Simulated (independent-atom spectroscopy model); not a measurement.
## RbVI₂O₈: ion backscattering

Material: RbVI₂O₈, density 4.114 g/cm³ (from a DFT-relaxed cell). Calculated for a thin film: kinematic factor at the mean atomic weight, Rutherford cross section in the laboratory frame with L'Ecuyer screening, area = atoms × cross section. Energy loss, isotope splitting and nuclear resonances are left out, resolution is ideal, and atoms about as light as the ion give no peak.

Conditions: 3 MeV ⁷Li ions, scattering angle 150°.

```
energy (keV)  assignment  relative intensity  kinematic factor  cross section (b/sr)
         515           O                 6.3            0.1716                0.0653
        1788           V                 9.2            0.5960                 0.759
        2207          Rb                24.3            0.7356                  2.00
        2440           I               100.0            0.8134                  4.12
```

Q: How do the shares of the listed intensity compare with the atomic fractions?

A: I: 71.5 % of the intensity, 16.7 % of the atoms; Rb: 17.4 % of the intensity, 8.3 % of the atoms; V: 6.6 % of the intensity, 8.3 % of the atoms; O: 4.5 % of the intensity, 66.7 % of the atoms. The Rutherford cross section grows roughly as Z².
